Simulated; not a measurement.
Al2Au:
Space group Fm-3m (No. 225); a = b = c = 5.9560 Å, α = β = γ = 90.00°

| atom | site | symmetry | x | y | z |
|---|---|---|---|---|---|
| Au | 4a | m-3m | 0.0000 | 0.0000 | 0.0000 |
| Al | 8c | -43m | 0.2500 | 0.2500 | 0.2500 |
(The calculation used a cell of 3 atoms; values per cell refer to that cell.)

Relaxed with LDA.

Q: Decompose the optical modes at the zone centre into irreducible representations, and say which are infrared and Raman allowed.

A: Point group m-3m: Γ_opt = T1u + T2g. Infrared: T1u. Raman: T2g.

Q: Assign frequencies (DFPT, LDA (plane waves, PAW)).

A: T1u 234, T2g 268 cm⁻¹.

The cell was relaxed with LDA under the symmetry of its start; of distortions, only those at the zone centre were tested. As this level gives no gap, phonon frequencies hold no LO–TO term and depend on the k-mesh and smearing (Fermi–Dirac, 0.1 eV here). Spin–orbit coupling is left out wherever it is not named.

Potentials: the later of the program's two PAW sets.
